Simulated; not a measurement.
The relaxed structure here is a generated cell of Pt: the first start was made by placing the elements on the sites of a structure type, and the end was not matched to a known phase here, so it may be hypothetical. Known forms of Pt include space group No. 225.

One stationary structure of Pt. Space group Pm-3m (No. 221), simple cubic type. Calculation: r2SCAN (plane waves to 500 eV, PAW, scalar-relativistic).

```cif
data_Pt
_chemical_formula_sum 'Pt1'
_space_group_name_H-M_alt 'P 1'
_space_group_IT_number 1
_cell_length_a 2.60354
_cell_length_b 2.60354
_cell_length_c 2.60354
_cell_angle_alpha 90.000
_cell_angle_beta 90.000
_cell_angle_gamma 90.000
loop_
_space_group_symop_operation_xyz
  'x, y, z'
loop_
_atom_site_label
_atom_site_type_symbol
_atom_site_fract_x
_atom_site_fract_y
_atom_site_fract_z
_atom_site_occupancy
Pt1 Pt 0.00000 0.00000 0.00000 1
```

```json
{
  "volume_per_atom": "17.65 Å³",
  "density": "18.36 g/cm³",
  "band_gap": "no gap (metallic)",
  "Density of states at the Fermi level": "about 1.2 states/eV/atom (0.05 eV Fermi–Dirac broadening, 18×18×18 k-mesh)",
  "shortest_distances": "Pt–Pt 2.60 Å",
  "k-mesh": "18×18×18"
}
```

The calculation was run without spin polarisation, so magnetic states were not tried.

The run could not lose the symmetry of its start; a randomly shaken copy of 2 atoms returns to this structure.
